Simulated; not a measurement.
Two-dimensional Ti2CO2, first-principles data

Ti2CO2:
```xyz
5
Lattice="3.0292 0.0000 0.0000 -1.5146 2.6234 0.0000 0.0000 0.0000 35.0000" Properties=species:S:1:pos:R:3 pbc="T T F"
O      0.0000     1.7489    15.2866
Ti     1.5146     0.8745    16.1932
C      0.0000     0.0000    17.5000
Ti     0.0000     1.7489    18.8068
O      1.5146     0.8745    19.7134
```
Free-standing layer in the xy plane with vacuum along z and no interaction between images.

Method: PBE in a plane-wave PAW code. Lattice and atoms are relaxed at this level; other levels are named.

Structure:

```
Item                                         Value
-------------------------------------  -----------
In-plane lattice                       a = 3.029 Å
Distance between the outermost nuclei       4.43 Å
```

Electronic structure:

```
Item                                                                    Value
-------------------------------------------  --------------------------------
Band gap                                                   0.33 eV (indirect)
Valence-band maximum                                                     at Γ
Conduction-band minimum                                                  at M
Ionisation potential (Kohn–Sham)                                      5.79 eV
Electron affinity (Kohn–Sham)                                         5.46 eV
Electron effective mass, in the valley at M    0.41 along x, 4.5 along y (mₑ)
Hole effective mass, in the valley at Γ      band 1: 0.17 mₑ; band 2: 0.12 mₑ
```

Space group P-3m1 (M2XT2 MXene (fcc sites)-type). The layer was typed in or built on a layer type; whether it exists free-standing was not checked. Symmetry was held in the PBE relaxation; its stability against distortions is not shown here. No spin polarisation was allowed.

Potentials: the earlier of the program's two PAW sets.
